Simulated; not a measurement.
# BaZnHg, settings compared

The command:

```bash
dft run input.yaml --threads 1 --pin off --max-ram 2560MiB --backend cpu --events-out ev --progress --plain --runs-dir out
```

The input file (plane waves):

```yaml
crystal:
  lattice:
    - [4.725865, 0.0, 0.0]
    - [-2.362932, 4.092721, 0.0]
    - [0.0, 0.0, 9.569851]
  atoms:
    - { symbol: Zn, position: [0.3333, 0.6667, 0.75] }
    - { symbol: Zn, position: [0.6666, 0.3333, 0.25] }
    - { symbol: Hg, position: [0.3333, 0.6667, 0.25] }
    - { symbol: Hg, position: [0.6666, 0.3333, 0.75] }
    - { symbol: Ba, position: [0.0, 0.0, 0.0] }
    - { symbol: Ba, position: [0.0, 0.0, 0.5] }
  symmetry: { tolerance: 0.0003 }
kpoints:
  mp_grid: { grid: [5, 5, 2], shift: [0, 0, 0] }
magnetization:
  spin_polarized: false
scf:
  occupations: { method: methfessel_paxton, width: 0.0504 }
hamiltonian:
  pseudopotentials: { kind: paw }
  xc: r2scan
basis:
  ecutwfc: 500
output:
  forces: true
  stress: true
  eigenvalues: true
relax:
  max_steps: 40
  cell: {}
```

Origin of the cell: a known structure type with other elements, at an estimated volume, so it need not be a known compound.

Output of this run (shortened):

```
SCF iter   1: F=—  HF=-46238.324503 eV  Δρ=1.01e-2  dr2=2.43e-1  dr2_τ=1.45e-2  defer=6
SCF iter   2: F=—  HF=-46238.374097 eV  S|Δr|=    0.00e0  Δρ=3.12e-3  dr2=3.60e-2  dr2_τ=2.04e-3  defer=43
SCF iter   3: F=—  HF=-46238.367981 eV  S|Δr|=    0.00e0  Δρ=2.43e-3  dr2=2.13e-2  dr2_τ=3.39e-4  defer=43
SCF iter   4: F=—  HF=-46238.364227 eV  S|Δr|=    0.00e0  Δρ=6.52e-4  dr2=9.63e-4  dr2_τ=5.59e-5  defer=43
SCF iter   5: F=—  HF=-46238.364470 eV  S|Δr|=    0.00e0  Δρ=2.71e-4  dr2=2.80e-4  dr2_τ=5.55e-6  defer=43
SCF iter   6: F=—  HF=-46238.364564 eV  S|Δr|=    0.00e0  Δρ=1.16e-4  dr2=6.15e-5  dr2_τ=1.04e-6  defer=43
SCF iter   7: F=—  HF=-46238.364556 eV  S|Δr|=    0.00e0  Δρ=5.59e-5  dr2=1.40e-5  dr2_τ=9.63e-8  defer=43
SCF iter   8: F=—  HF=-46238.364558 eV  S|Δr|=    0.00e0  Δρ=2.47e-5  dr2=3.99e-6  dr2_τ=1.34e-8  defer=43
SCF iter   9: F=—  HF=-46238.364558 eV  S|Δr|=    0.00e0  Δρ=1.01e-5  dr2=6.54e-7  dr2_τ=2.71e-9  defer=43
SCF iter  10: F=-46238.364558 eV  HF=-46238.364558 eV  S|Δr|=    0.00e0  Δρ=2.15e-6  dr2=1.33e-8  dr2_τ=4.88e-10
relax step   1: F+E_penalty+E_count = -46238.364558 eV  Δ(F+E_penalty+E_count) = +0.000e0 eV  max|allowed force component| = 1.264e-16 eV/Å  Δτ_max = 0.0000 Å  P = -0.180 GPa  Ω = 185.097 Å³ […]
relax step   2: F+E_penalty+E_count = -46238.438305 eV  Δ(F+E_penalty+E_count) = -7.375e-2 eV  max|allowed force component| = 3.901e-16 eV/Å  Δτ_max = 0.0000 Å  P = -0.259 GPa  Ω = 183.190 Å³ […]
relax step   3: F+E_penalty+E_count = -46238.444553 eV  Δ(F+E_penalty+E_count) = -6.248e-3 eV  max|allowed force component| = 8.789e-17 eV/Å  Δτ_max = 0.0000 Å  P = +0.683 GPa  Ω = 176.890 Å³ […]
relax step   4: F+E_penalty+E_count = -46238.459024 eV  Δ(F+E_penalty+E_count) = -1.447e-2 eV  max|allowed force component| = 2.783e-16 eV/Å  Δτ_max = 0.0000 Å  P = -0.153 GPa  Ω = 181.489 Å³ […]
relax step   5: F+E_penalty+E_count = -46238.459521 eV  Δ(F+E_penalty+E_count) = -4.978e-4 eV  max|allowed force component| = 4.379e-16 eV/Å  Δτ_max = 0.0000 Å  P = +0.004 GPa  Ω = 180.725 Å³ […]
relax step   6: F+E_penalty+E_count = -46238.459219 eV  Δ(F+E_penalty+E_count) = +3.019e-4 eV  max|allowed force component| = 4.533e-16 eV/Å  Δτ_max = 0.0000 Å  P = +0.002 GPa  Ω = 180.725 Å³  stress off target by 2.19e-2 GPa […]
SCF 6 converged in 7 iterations: F = -46238.459219 eV  dr2 = 1.48e-11
basis re-selected at this cell: Δ(F+E_penalty+E_count) = +3.019e-4 eV, ΔP = -0.002 GPa vs the last step (what re-selecting the basis moved, of the pressure what is left beyond the Pulay corre […]
SCF converged after 7 iterations
Stability not checked: this state was not tested for a lower state beside it, because cold or Methfessel-Paxton smearing, or corrected tetrahedra, fill the levels in a way that the test cannot read (fill_not_monotonic; […]
Free energy (F): -46238.459219 eV
Harris-Foulkes:  -46238.459219 eV  (|F-HF|=2.91e-11)
Internal energy: -46238.459044 eV  (E = F + TS)
E sigma→0 (E₀):  -46238.459176 eV
Entropy (-TS):   -0.000176 eV (-0.029 meV/atom)
Fermi energy:    9.882982 eV
--- Per-component energies (eV) ---
  E_band       = -1052.483274
  E_kinetic    = 1805.111808
  E_local      = -11292.573207  (includes V_loc(G=0)·N_el)
  E_nonlocal   = 1481.152500
  E_hartree    = 4836.215947
  E_xc         = -979.865721
  E_vxc        = -985.679530  (∫ρ·V_xc dr)
  E_paw        = -34135.020811  (= ΣΔE_a)
  E_vpaw       = -1794.976102  (= ΣTr[D̂ρ^β])
  E_aug_tail   = 0.000687  (compensation charges beyond the density's cutoff)
  E_vtau       = 62.048592  (kinetic-family band-sum trace: ∫τ·v_τ [+ j·A + Jᵃ·Aᵃ] dr)
  E_ewald      = -7952.957985
  E_core_change = -0.522261  (= ΣΔE_core)
  E_smearing   = -0.000176  (= −TS)
  Σ components = -46238.459219   (vs F -46238.459219, Δ=0.00e0)
--- Forces (eV/Å), atoms counted from 1 ---
  atom   1  Zn     0.000000     0.000000     0.000000
  atom   2  Zn    -0.000000    -0.000000    -0.000000
  atom   3  Hg     0.000000     0.000000    -0.000000
  atom   4  Hg    -0.000000    -0.000000     0.000000
  atom   5  Ba     0.000000    -0.000000    -0.000000
  atom   6  Ba    -0.000000    -0.000000     0.000000
  max |Σ_I F_I| component: 9.25e-17 eV/Å
--- Stress (GPa, compression-positive) ---
        0.014195      -0.000000       0.000000
       -0.000000       0.014195      -0.000000
        0.000000      -0.000000      -0.021876
  P = ⅓ Tr σ = 0.0022 GPa (0.022 kbar)
--- Relaxed structure (5 steps of the walk, 5 accepted, 1 SCFs on fresh bases) ---
  F+E_penalty+E_count = -46238.459219 eV   max|allowed force component| = 4.533e-16 eV/Å   (the final SCF, on the basis selected at the relaxed cell)
  cell:  # Å, volume = 180.7248 Å³
    - [4.811312, -2.938e-7, 0.0]
    - [-2.405656, 4.166718, 3.022e-18]
    - [0.0, 7.067e-18, 9.014885]
  atoms:
    - { symbol: Zn, position: [0.333333, 0.666667, 0.75] }
    - { symbol: Zn, position: [0.666667, 0.333333, 0.250000] }
    - { symbol: Hg, position: [0.333333, 0.666667, 0.250000] }
    - { symbol: Hg, position: [0.666667, 0.333333, 0.75] }
    - { symbol: Ba, position: [-1.849e-17, 0.0, 0.0] }
    - { symbol: Ba, position: [-1.849e-17, 0.0, 0.500000] }
```

The same input was run again with these changes:

1. `kpoints.mp_grid.grid` [5, 5, 2] → [6, 6, 2]
2. `scf.occupations.width` 0.0504 → default; `scf.occupations.method` methfessel_paxton → tetrahedron
3. `basis.ecutwfc` 500 → "40.4 Ry"
4. `magnetization` { spin_polarized: false } → default; `crystal.atoms[0].spin` default → 2.0; `scf.max_iter` default → 50; typed moments: Zn1 2

```
 run            end  SCF iterations  volume (Å³/atom)  max force component (eV/Å)  gap on mesh (eV)  moment (μB)  ΔE(σ→0) (meV/atom)
base      converged              44             30.12                       0.000              none            –                   0
   1      converged              41             30.46                       0.000              none            –                7.13
   2      converged              67             29.96                       0.000              none            –                8.76
   3      converged              44             30.12                       0.000              none            –               -0.53
   4  input refused               0                 –                           –                 –            –                   –
```

Energies are compared only where functional, datasets, charge and starting cell are the same.

Caveats of the base run: no spin-orbit coupling, though heavy elements are present; the k mesh is coarse if the cell is a metal; the relaxation held the start's symmetry, so the end may be a saddle point.

Run 2: forces and stress under tetrahedra may miss the slope of the energy.

The base run took 66 s on 1 thread of Intel(R) Xeon(R) Platinum 8488C (Sapphire Rapids), on a shared host, peak memory 1 GiB, from the program's own first density.
